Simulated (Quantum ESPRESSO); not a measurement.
Field gradients of CsMgBr3 from a PBE PAW density (pw.x of a modified build of Quantum ESPRESSO, JTH datasets) with the all-electron reconstruction of Petrilli and co-workers. The input of pw.x:

```
&CONTROL
  calculation = 'scf'
  prefix = 'x'
  pseudo_dir = './pseudo'
  outdir = './out'
  tprnfor = .true.
/
&SYSTEM
  ibrav = 0
  nat = 10
  ntyp = 3
  ecutwfc = 40
  ecutrho = 160
  occupations = 'fixed'
  nbnd = 44
/
&ELECTRONS
  conv_thr = 1e-11
/
ATOMIC_SPECIES
Cs 132.905 Cs.GGA_PBE-JTH.UPF
Mg 24.305 Mg.GGA_PBE-JTH.UPF
Br 79.904 Br.GGA_PBE-JTH.UPF
CELL_PARAMETERS angstrom
    7.724833326360     0.000000000000     0.000000000000
   -3.862416663180     6.689901900628     0.000000000000
    0.000000000000     0.000000000000     6.379692200000
ATOMIC_POSITIONS crystal
Cs     0.666667000000     0.333333000000     0.250000000000
Cs     0.333333666667     0.666666333333     0.750000000000
Mg     0.000000333333    -0.000000333333     0.500000000000
Mg     0.000000333333    -0.000000333333     0.000000000000
Br     0.679260202633     0.839629601317     0.250000000000
Br     0.320740464033     0.160369732017     0.750000000000
Br     0.839630267983     0.679259535967     0.750000000000
Br     0.160370398683     0.320739797367     0.250000000000
Br     0.160370398683     0.839629601317     0.250000000000
Br     0.839630267983     0.160369732017     0.750000000000
K_POINTS automatic
4 4 4 0 0 0
```
The cell was made here from a computed Materials Project entry: strained by -2 % along the unique axis and by +1 % across it, atoms relaxed (PBE without dispersion, pw.x of Quantum ESPRESSO, symmetry kept). The parent is CsMgBr3 in P6₃/mmc; whether this form has been observed was not checked. Stability against distortions was not tested.

Vzz is the sum of three terms, each taken along its main axis: the smooth valence density, the ions (nucleus and frozen core) with the augmentation charges of all other spheres, and the all-electron minus smooth density in the atom's own sphere. The split hangs on the datasets.  Cores are frozen. Against all-electron runs on small test molecules, this scheme's |Vzz| missed by −5 % on Br. Cs had no test against all-electron runs. Spin–orbit coupling is left out, a limit on Cs.

```
site                          smooth valence density  ions and other spheres  own sphere  Vzz (a.u.)
----------------------------  ----------------------  ----------------------  ----------  ----------
Cs (atoms 1, 2)                                0.024                  -0.023           ?           ?
Br (atoms 5, 6, 7, 8, 9, 10)                   0.029                  -0.057           ?           ?
```

**Question.** Fill in the missing entries.

**Answer.** 
- Cs (atoms 1, 2), own sphere: 0.220
- Cs (atoms 1, 2), Vzz (a.u.): 0.220
- Br (atoms 5, 6, 7, 8, 9, 10), own sphere: -1.083
- Br (atoms 5, 6, 7, 8, 9, 10), Vzz (a.u.): -1.112
